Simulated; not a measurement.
RbCl (rock salt, space group No. 225) under volume change, LDA in a plane-wave PAW code, scaled uniformly.

| V (Å³/atom) | E − E(relaxed) (meV/atom) | P (GPa) | gap on the k-mesh (eV) |
|---|---|---|---|
| 29.515 | 21.5 | 2.61 | 5.18 |
| 30.488 | 8.9 | 1.57 | 5.06 |
| 31.461 | 2.1 | 0.71 | 4.95 |
| 32.434 | 0.0 | -0.01 | 4.85 |
| 33.407 | 1.9 | -0.60 | 4.75 |
| 34.380 | 7.1 | -1.10 | 4.66 |
| 35.353 | 15.1 | -1.51 | 4.57 |

Problem. What does a third-order Birch–Murnaghan fit give for V₀, B₀ and B′?

Solution. V₀ = 32.42 Å³/atom, B₀ = 21.8 GPa, B′ = 5.1.

Problem. How does the gap respond to pressure near equilibrium?

Solution. dE_g/d ln V ≈ -3.4 eV, so dE_g/dP = −(dE_g/d ln V)/B₀ ≈ 150 meV/GPa (for the gap sampled on this mesh).

Space group Fm-3m (rock salt). The cell was relaxed with LDA under the symmetry of its start; phonons on a q-mesh show no instability. Spin–orbit coupling is left out wherever it is not named.

Potentials: the later of the program's two PAW sets.
